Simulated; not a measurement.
W$_{2}$H$_{2}$NO$_{2}$:
```yaml
crystal:
  lattice:
    - [3.01089, 0.00000, 0.00000]
    - [-1.50545, 2.60751, 0.00000]
    - [0.00000, 0.00000, 41.00000]
  atoms:
    - { symbol: H, position: [0.00000, 0.00000, 0.41078] }
    - { symbol: O, position: [0.00000, 0.00000, 0.43481] }
    - { symbol: W, position: [0.66667, 0.33333, 0.47083] }
    - { symbol: N, position: [0.00000, 0.00000, 0.50000] }
    - { symbol: W, position: [0.33333, 0.66667, 0.52917] }
    - { symbol: O, position: [0.00000, 0.00000, 0.56519] }
    - { symbol: H, position: [0.00000, 0.00000, 0.58922] }
```
Free-standing layer in the xy plane with vacuum along z and no interaction between images.

Relaxed with PBE.

**Question.** All from plane-wave PAW PBE, unless another level is named. Give the highest zone-centre frequency.

**Answer.** 3371 cm⁻¹.

**Question.** Predict the dynamical stability at Γ.

**Answer.** not settled: a degenerate pair of optical modes comes out slightly imaginary, at 14i cm⁻¹. So soft a pair may be a weak instability of the symmetry-held structure or an effect of the k-mesh and smearing. All other optical modes are real.

Space group P-3m1 (M2XT2 MXene (hcp sites)-type). The layer was typed in or built on a layer type; whether it exists free-standing was not checked. The PBE relaxation kept the symmetry of its start. The workflow began spin-polarised and lost its moments. No Hubbard U is applied. As this level gives no gap, phonon frequencies hold no LO–TO term and depend on the k-mesh and smearing (Fermi–Dirac, 0.1 eV here). Scalar-relativistic: spin–orbit coupling is off unless named, which matters more the heavier the elements.

Potentials: the later of the program's two PAW sets.
